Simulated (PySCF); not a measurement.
A molecule has these computed properties:

* **dipole moment (PBE/def2-TZVP, PySCF; gas phase, geometry PBE0-D3(BJ)/def2-SVP)**: 2.17 D
* **orbital gap (PBE/def2-TZVP, PySCF; gas phase, geometry PBE0-D3(BJ)/def2-SVP)**: 5.38 eV
* **mean static polarisability (PBE/def2-TZVP, PySCF; gas phase, geometry PBE0-D3(BJ)/def2-SVP)**: 68.4 bohr³
* **highest occupied level (M06-2X/def2-TZVP, PySCF; gas phase, geometry PBE0-D3(BJ)/def2-SVP)**: -9.52 eV
* **orbital gap (M06-2X/def2-TZVP, PySCF; gas phase, geometry PBE0-D3(BJ)/def2-SVP)**: 9.93 eV
* **highest occupied level (PBE/def2-TZVP, PySCF; gas phase, geometry PBE0-D3(BJ)/def2-SVP)**: -6.71 eV
* **mean static polarisability (M06-2X/def2-TZVP, PySCF; gas phase, geometry PBE0-D3(BJ)/def2-SVP)**: 63.9 bohr³
* **dipole moment (M06-2X/def2-TZVP, PySCF; gas phase, geometry PBE0-D3(BJ)/def2-SVP)**: 2.12 D

Task: Which substance is it?
A. C6H6O (SMILES C1=CC=COC=C1)
B. C2H7GeN (SMILES C=[CH][GeH2][NH2])
C. CH6GeO2Si (SMILES [CH3][GeH]1[O][SiH2][O]1)
D. C2H6ClFSi2 (SMILES F[SiH2]/C=C(/[SiH3])Cl)

Result: C, CH6GeO2Si (SMILES [CH3][GeH]1[O][SiH2][O]1). The others differ: C2H7GeN (SMILES C=[CH][GeH2][NH2]) has orbital gap 4.34 eV (PBE/def2-TZVP, PySCF) and highest occupied level -5.74 eV (PBE/def2-TZVP, PySCF); C6H6O (SMILES C1=CC=COC=C1) has orbital gap 2.87 eV (PBE/def2-TZVP, PySCF; gas phase, geometry PBE-D3(BJ)/def2-SVP) and dipole moment 1.21 D (PBE/def2-TZVP, PySCF; gas phase, geometry PBE-D3(BJ)/def2-SVP); C2H6ClFSi2 (SMILES F[SiH2]/C=C(/[SiH3])Cl) has orbital gap 4.43 eV (PBE/def2-TZVP, PySCF; gas phase, geometry B3LYP-D3(BJ)/def2-SVP) and orbital gap 8.54 eV (M06-2X/def2-TZVP, PySCF; gas phase, geometry B3LYP-D3(BJ)/def2-SVP).
